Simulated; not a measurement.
**Data sheet: RuSe$_{2}$ (DFT)**

RuSe2:
```yaml
crystal:
  lattice:
    - [5.99785, 0.00000, 0.00000]
    - [0.00000, 5.99785, 0.00000]
    - [0.00000, 0.00000, 5.99785]
  atoms:
    - { symbol: Ru, position: [0.00000, 0.50000, 0.50000] }
    - { symbol: Ru, position: [0.50000, 0.50000, 0.00000] }
    - { symbol: Ru, position: [0.50000, 0.00000, 0.50000] }
    - { symbol: Ru, position: [0.00000, 0.00000, 0.00000] }
    - { symbol: Se, position: [0.37914, 0.12086, 0.87914] }
    - { symbol: Se, position: [0.62086, 0.87914, 0.12086] }
    - { symbol: Se, position: [0.12086, 0.87914, 0.37914] }
    - { symbol: Se, position: [0.87914, 0.12086, 0.62086] }
    - { symbol: Se, position: [0.87914, 0.37914, 0.12086] }
    - { symbol: Se, position: [0.12086, 0.62086, 0.87914] }
    - { symbol: Se, position: [0.62086, 0.62086, 0.62086] }
    - { symbol: Se, position: [0.37914, 0.37914, 0.37914] }
```

Space group Pa-3 (No. 205); conventional cell a = 5.998 Å, b = 5.998 Å, c = 5.998 Å, α = 90.00°, β = 90.00°, γ = 90.00°.

Method: PBE (plane waves, PAW). The cell and atoms are relaxed at this level. Other levels are named where they apply.

Cell and energy:

```json
{
 "volume_per_atom": "17.98 Å³",
 "density": "7.97 g/cm³",
 "Formation energy from the elements (no fitted shifts)": "-0.42 eV/atom"
}
```

Electronic structure:

```json
{
  "band_gap": "0.26 eV (indirect)",
  "valence_band_maximum": "on the Γ–X line, 82 % of the way from Γ",
  "conduction_band_minimum": "at Γ",
  "smallest_direct_gap_on_the_standard_path": "0.61 eV"
}
```

The workflow started from a Materials Project entry (that database holds measured and hypothetical structures alike); the Crystallography Open Database files this formula in space group No. 205, but the cells were not matched. Its standing as an ambient phase is unchecked. The cell was relaxed with PBE under the symmetry of its start; whether a distortion lowers the energy is not shown. The run is not spin-polarised. The references are the lowest solids computed at this level, not always the standard phases. Spin–orbit coupling is left out wherever it is not named.

Potentials: the earlier of the program's two PAW sets.
